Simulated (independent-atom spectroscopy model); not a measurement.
## Electron-excited X-ray lines of LiErO₂

Material: LiErO₂, density 6.831 g/cm³ (from a cell in the Crystallography Open Database). Calculated thin-foil intensities (RBEB ionisation, xraylib yields and rates) for an ideal detector. Only a fixed set of main lines is modelled (Kα, Kβ; from Sc Lℓ, Lη, Lα, Lβ1-4,6,15, Lγ1-3; from Gd Mα and Mβ, which are rough), and Siegbahn partners within 80 eV are merged at their weighted mean. Lines under 0.5 % are left out.

Conditions: 60 keV beam, spectrum up to 10 keV.

```
energy (keV)  assignment  relative intensity
       0.525     O Kα1,2                93.0
       1.405    Er Mα1,2               100.0
       1.449       Er Mβ                34.1
       6.151       Er Lℓ                 2.7
       6.944    Er Lα1,2                63.1
       7.058       Er Lη                0.72
       7.745      Er Lβ4                 5.1
       7.811      Er Lβ1                26.9
       7.909      Er Lβ6                0.64
       7.939      Er Lβ3                 6.9
       8.189   Er Lβ2,15                10.7
       9.088      Er Lγ1                 4.8
       9.412    Er Lγ2,3                 2.9
```

Q: How do the shares of the listed intensity compare with the atomic fractions?

A: Er: 73.6 % of the intensity, 25.0 % of the atoms; O: 26.4 % of the intensity, 50.0 % of the atoms. Ionisation cross sections and fluorescence yields differ from line to line. No peak is listed for Li (not excited, outside the range or under the cut).
